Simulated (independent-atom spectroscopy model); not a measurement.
Calculated: refractive index n = 1 − δ + i β from Henke atomic scattering factors, independent atoms; the tables cover 30 eV to 30 keV.

The intended calculation: MgTi₄S₈, density 3.137 g/cm³, photon energy 524.9 eV.

Q: This was typed. What does the program do?

```yaml
formula: Mg8Ti4S
density: 3.137   # g/cm3
photon_energy: 524.9   # eV
```

A: It runs and returns δ = 1.702e-03, β = 7.967e-04. The atom counts were typed in reverse order, Mg₈Ti₄S for MgTi₄S₈. The sound input gives δ = 1.792e-03 and β = 9.609e-04.
